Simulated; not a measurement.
The relaxed structure here is a generated cell of SnO: the first start was made by placing the elements on the sites of a structure type, and the end was not matched to a known phase here, so it may be hypothetical. Known forms of SnO include space group No. 129.

One stationary structure of SnO. Space group P6₃/mmc (No. 194), NiAs type. Computed with PBEsol (plane waves to 420 eV, PAW, scalar-relativistic).

```cif
data_O2Sn2
_chemical_formula_sum 'Sn2 O2'
_space_group_name_H-M_alt 'P63/mmc'
_space_group_IT_number 194
_space_group_name_Hall '-P 6c 2c'
_cell_length_a 3.36980
_cell_length_b 3.36980
_cell_length_c 6.44288
_cell_angle_alpha 90.000
_cell_angle_beta 90.000
_cell_angle_gamma 120.000
loop_
_atom_site_label
_atom_site_type_symbol
_atom_site_symmetry_multiplicity
_atom_site_Wyckoff_symbol
_atom_site_fract_x
_atom_site_fract_y
_atom_site_fract_z
_atom_site_occupancy
Sn1 Sn 2 a 0.00000 0.00000 0.00000 1
O1 O 2 c 0.33333 0.66667 0.25000 1
```

```yaml
volume_per_atom: 15.84 Å³
density: 7.06 g/cm³
band_gap: zero (metallic)
Density of states at the Fermi level: about 0.097 states/eV/atom (0.05 eV Fermi–Dirac broadening, 16×16×7 k-mesh)
shortest_distances: O–Sn 2.53 Å; Sn–Sn 3.22 Å; O–O 3.37 Å
k-mesh: 16×16×7
```

No spin polarisation in the result.

The run could not lower the symmetry of its start; a shaken copy of this end point relaxes with PBEsol to P2₁/m (No. 11), 0.44 eV/atom lower.
